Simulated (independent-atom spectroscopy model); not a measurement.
**GdOF: ion backscattering**

Material: GdOF, density 7.705 g/cm³ (from a DFT-relaxed cell). Calculated for a thin film: kinematic factor at the mean atomic weight, Rutherford cross section in the laboratory frame with L'Ecuyer screening, area = atoms × cross section. Energy loss, isotope splitting and nuclear resonances are left out, resolution is ideal, and atoms about as light as the ion give no peak.

Conditions: 2 MeV ⁴He ions, scattering angle 160°.

```
energy (keV)  assignment  relative intensity  kinematic factor  cross section (b/sr)
         742           O                 1.4            0.3708                0.0780
         872           F                 1.8            0.4360                 0.102
        1812          Gd               100.0            0.9060                  5.56
```

Question: How do the shares of the listed intensity compare with the atomic fractions?

Answer: Gd: 96.9 % of the intensity, 33.3 % of the atoms; F: 1.8 % of the intensity, 33.3 % of the atoms; O: 1.4 % of the intensity, 33.3 % of the atoms. The Rutherford cross section grows roughly as Z².
